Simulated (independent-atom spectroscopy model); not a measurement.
Calculated: specular X-ray reflectivity by Parratt recursion with Névot-Croce roughness and Henke factors; no beam divergence or background; θ is the grazing angle of incidence, not 2θ. Photon energy 8047.8 eV (λ = 1.5406 Å).

Question: A film of TiSi₂ lies on SrTiO₃ (density 5.12 g/cm³, roughness 0.99 nm). What thickness, density and surface roughness give this curve?

(θ (°), log₁₀ R): (0.080, -0.01), (0.110, -0.02), (0.140, -0.03), (0.170, -0.03), (0.200, -0.04), (0.230, -0.06), (0.260, -0.11), (0.290, -0.57), (0.320, -0.57), (0.350, -1.67), (0.380, -1.33), (0.410, -1.46), (0.440, -2.00), (0.470, -2.09), (0.500, -1.93), (0.530, -2.11), (0.560, -2.53), (0.590, -2.58), (0.620, -2.43), (0.650, -2.53), (0.680, -2.85), (0.710, -3.01), (0.740, -2.88), (0.770, -2.88), (0.800, -3.09), (0.830, -3.34), (0.860, -3.29), (0.890, -3.22), (0.920, -3.32), (0.950, -3.55), (0.980, -3.65), (1.010, -3.57), (1.040, -3.57), (1.070, -3.72), (1.100, -3.90), (1.130, -3.90), (1.160, -3.85), (1.190, -3.91), (1.220, -4.07), (1.250, -4.17), (1.280, -4.15), (1.310, -4.15), (1.340, -4.24), (1.370, -4.37), (1.400, -4.42), (1.430, -4.41), (1.460, -4.44), (1.490, -4.54), (1.520, -4.64), (1.550, -4.67), (1.580, -4.67), (1.610, -4.73), (1.640, -4.82), (1.670, -4.89), (1.700, -4.91), (1.730, -4.94), (1.760, -5.00), (1.790, -5.08), (1.820, -5.13), (1.850, -5.16)

Answer: The curve was made with thickness 30.9 nm, density 3.78 g/cm³ and roughness 0.48 nm. In a fit the fringe spacing fixes the thickness, the fringe contrast the density (the film is lighter than the substrate, whose critical angle can dominate), and the decay at high angle the roughness. Three successive clear minima on this grid, from 0.98° to 1.25°, give λ/(2Δsin θ) ≈ 33 nm without a refraction correction.
